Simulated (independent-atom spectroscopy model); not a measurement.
Nb₄Co₄Si₇: ion backscattering

Material: Nb₄Co₄Si₇, density 6.885 g/cm³ (from a DFT-relaxed cell). Calculated for a thin film: kinematic factor at the mean atomic weight, Rutherford cross section in the laboratory frame with L'Ecuyer screening, area = atoms × cross section. Energy loss, isotope splitting and nuclear resonances are left out, resolution is ideal, and atoms about as light as the ion give no peak.

Input settings:

```yaml
task: "rbs"
elements: ["Nb", "Co", "Si"]
counts: [4, 4, 7]
density: 6.885   # g/cm^3
ion: "Li"
ion_energy: 2.0   # MeV
scattering_angle: 165   # deg
```

Conditions: 2 MeV ⁷Li ions, scattering angle 165°.

| energy (keV) | assignment | relative intensity | kinematic factor | cross section (b/sr) |
| --- | --- | --- | --- | --- |
| 733 | Si | 18.4 | 0.3665 | 0.521 |
| 1250 | Co | 42.9 | 0.6248 | 2.13 |
| 1485 | Nb | 100.0 | 0.7427 | 4.96 |
